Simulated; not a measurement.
Here is the system:

Mo2C:
```
CELL_PARAMETERS angstrom
      4.70773     0.00000     0.00000
      0.00000     6.00388     0.00000
      0.00000     0.00000     5.17719
ATOMIC_POSITIONS crystal
  Mo 0.24524 0.87816 0.07980
  Mo 0.75476 0.12184 0.92020
  Mo 0.25476 0.62184 0.57980
  Mo 0.74524 0.37816 0.42020
  Mo 0.74524 0.62184 0.92020
  Mo 0.25476 0.37816 0.07980
  Mo 0.75476 0.87816 0.42020
  Mo 0.24524 0.12184 0.57980
  C  0.50000 0.87691 0.75000
  C  0.50000 0.12309 0.25000
  C  0.00000 0.62309 0.25000
  C  0.00000 0.37691 0.75000
```

This is the PBEsol-relaxed structure.

Question: All from PBEsol (plane waves, PAW), unless another level is named. Predict the electronic character.

Answer: metallic (no gap).

Question: Predict the formation energy from the elements (no fitted shifts).

Answer: -0.20 eV/atom.

Question: Give the density of states at the Fermi level.

Answer: 0.57 states/eV per atom (mean over ±0.08 eV).

Question: What about the gap with spin–orbit coupling?

Answer: none (metallic).

Space group Pbcn. The workflow started from a Materials Project entry (that database holds measured and hypothetical structures alike); the Crystallography Open Database files this formula in space group No. 60, but the cells were not matched. Its standing as an ambient phase is unchecked. The PBEsol relaxation kept the symmetry of its start; of distortions, only those at the zone centre were tested. No spin polarisation was allowed. The references are the lowest solids computed at this level, not always the standard phases. Spin–orbit coupling is left out wherever it is not named.

Potentials: the earlier of the program's two PAW sets. The files were generated under PBE; for other functionals the program regenerates the frozen cores, and for LDA and PBEsol the local potential too.
